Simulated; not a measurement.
**AcSe in the PbO-type structure**

The computed numbers are results of PBE, scalar-relativistic (no spin polarisation) in a plane-wave PAW code at 600 eV, 6×6×6 k-mesh, Gaussian smearing of 0.05 eV; PAW files: the program's generated set soft_2.

```xyz
4
Lattice="5.3040 0.0000 0.0000 0.0000 5.3040 0.0000 0.0000 0.0000 6.6647" Properties=species:S:1:pos:R:3 pbc="T T T"
Ac    2.6520    0.0000    1.4958
Ac    0.0000    2.6520    5.1689
Se    0.0000    0.0000    0.0000
Se    2.6520    2.6520    0.0000
```

The start was a prototype's sites filled with these elements, not a measured cell.

The run above is the reference. The same cell was run again with other input settings; several of them aren't fit for production, so the rows show the settings' effect and aren't properties of the material.

```tsv
keys changed	outcome	ΔE (meV/atom)	P (GPa)	gap on the mesh (eV)	cell moment (μB)	largest force component (eV/Å)	SCF iterations	rough core-seconds	new warnings
none (reference)	converged	0.0	0.0	metal	–	0.001	–	–	–
kpoints.mp_grid.shift: [0.5, 0.5, 0.5]; hamiltonian.hubbard: {"sites": [{"species": "Ac", "l": "f", "u_eff": 1.0}], "double_counting": "fll"}	converged	–	0.3	metal	–	0.101	11	50	filled band counts differ across k points
basis.ecutwfc: 600 → "25.7 Ry"; scf.n_extra_bands: 32	converged	323.6	0.0	metal	–	0.030	11	50	cutoff below recommended
scf.occupations.width: 0.05 → 0.3	converged	-4.4	-0.1	metal	–	0.022	10	80	–
kpoints.mp_grid.grid: [6, 6, 6] → [9, 9, 9]	converged	-0.5	0.0	metal	–	0.002	11	170	–
scf.n_extra_bands: 1; scf.eigensolver.kind: "davidson"	converged	0.0	0.0	metal	–	0.001	11	90	–
```

ΔE is the energy with the smearing extrapolated to zero. It is left out where the change alters the Hamiltonian or the spin treatment. The varied runs start from atomic densities (corrected by the program's trained start where that serves), with the default search for lower states unless a row changes it.

**Question.** What happens with these changes: scf.occupations.width: 0.05 → null; scf.occupations.method: "gaussian" → "tetrahedron_uncorrected"; hamiltonian.pseudopotentials: {"kind": "nc", "accuracy": "standard"}?

**Answer.** outcome converged, P (GPa) -0.5, gap on the mesh (eV) metal, largest force component (eV/Å) 0.078, SCF iterations 11, rough core-seconds 100, new warnings band table not solved further; cutoff below recommended.

**Question.** What happens with these changes: scf.eigensolver.kind: "davidson"; kpoints.mp_grid.shift: [0.5, 0.5, 0.5]?

**Answer.** outcome converged, ΔE (meV/atom) -2.1, P (GPa) 0.0, gap on the mesh (eV) metal, largest force component (eV/Å) 0.012, SCF iterations 11, rough core-seconds 40.

Other pseudopotential files need their own cutoff; where it is too low, pressure and moments show the cutoff and not the files.

2 further runs (cut off, refused for memory, with changed atoms or starts, or in doubt) are left out.

Of the reference: For elements this heavy, spin–orbit coupling would shift levels and gaps; it isn't included here.

Hardware used for the timed runs behind this: 2 threads of Arm Neoverse N1. The hosts were shared, and the program was a development build.
